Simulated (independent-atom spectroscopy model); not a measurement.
k-ratios are calculated against notional pure-element standards by Monte Carlo with 8000 tracks; absorption is included, secondary fluorescence is not, and H to Be give no line.

Question: At 20 keV and take-off angle 52.5° a compound of density 15.485 g/cm³ gives the k-ratios Ta Lα 0.380, Mo Lα 0.132, W Lα 0.385. It holds only these elements. What is its simplest formula?

Answer: The composition follows by iterating the matrix correction: TaMoW, with mass fractions Ta 39.3 %, Mo 20.8 %, W 39.9 %. The matrix corrections, mass fraction over k-ratio, are Ta 1.03, Mo 1.58, W 1.04; the escaping fractions of the generated X-rays are Ta 0.96, Mo 0.46, W 0.96.

Run: 0.80 s of CPU time on 1 thread of Intel(R) Xeon(R) Processor @ 2.60GHz (shared host), peak memory 0.87 GiB. The time includes the standards where they had not yet been cached.
